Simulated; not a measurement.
The cell below belongs to a search over invented structures; it isn't taken from experiment.

Input and command of a plane-wave DFT calculation:

```yaml
crystal:
  lattice:
    - [-3.2399362235, 1.8824042344, -0.0039985044]
    - [1.0035419053, -1.9223667569, 4.660185404]
    - [3.2927310813, 5.7387820865, -0.0351264174]
  atoms:
    - { symbol: Al, position: [0.4902458128, 0.0208007996, 0.527087323] }
    - { symbol: Al, position: [-0.0458713172, 0.0022267645, 0.0068858977] }
    - { symbol: P, position: [0.8252303154, 0.7048882811, 0.2900944082] }
    - { symbol: P, position: [0.39413098, 0.744958432, 0.7874141059] }
    - { symbol: P, position: [0.6860527158, 0.2428592376, 0.1875532732] }
    - { symbol: P, position: [0.1502114931, 0.2842664851, 0.7009649919] }
basis:
  ecutwfc: 420
kpoints:
  mp_grid: { grid: [6, 6, 4] }
hamiltonian:
  xc: pbe
scf:
  occupations: { method: gaussian, width: 0.2 }
  lower_state_search: "off"
output:
  forces: true
  stress: true
  eigenvalues: true
relax:
  adjacent_minimum: "off"
  f_tol: 0.025
  max_steps: 60
  cell: { stress_tol: 0.25 }
```

```bash
dft run input.yaml --threads 1 --pin off --max-ram 2560MiB --backend cpu --events-out ev --progress --plain --runs-dir out
```

Processor: Intel(R) Xeon(R) Platinum 8488C (Sapphire Rapids), 1 thread, on a host shared with other jobs.

Q: How long does it run, and how much memory does it take?

A: About 64 s, peak memory 0.5 GiB. It solves 19 bands at 76 k points (after reduction by symmetry) with about 2219 plane waves (on the last cell), in 32 SCF iterations over 6 ionic steps.
